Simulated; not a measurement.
Here is the system:

Mg:
Space group Im-3m (No. 229); a = b = c = 3.5085 Å, α = β = γ = 90.00°

```json
[
 {"atom": "Mg", "site": "2a", "symmetry": "m-3m", "x": "0.0000", "y": "0.0000", "z": "0.0000"}
]
```
(The calculation used a cell of 1 atom; values per cell refer to that cell.)

This is the LDA-relaxed structure.

Problem. All from LDA (plane waves, PAW), unless another level is named. Predict the bulk modulus (Birch–Murnaghan fit).

Solution. 38.3 GPa.

Problem. Next, the elastic constants (relaxed ions, GPa)?

Solution. C11 = 37.6, C12 = 39.2, C44 = 32.3.

The workflow started from a Materials Project entry (that database holds measured and hypothetical structures alike); the Crystallography Open Database copy checked does not list it. It is not the phase usual at ambient conditions (space group No. 194). The LDA relaxation kept the symmetry of its start. At this level the phase is mechanically unstable. As this level gives no gap, shear constants depend on the k-mesh and smearing (Fermi–Dirac, 0.1 eV here).

Potentials: the earlier of the program's two PAW sets. The files were generated under PBE; for other functionals the program regenerates the frozen cores, and for LDA and PBEsol the local potential too.
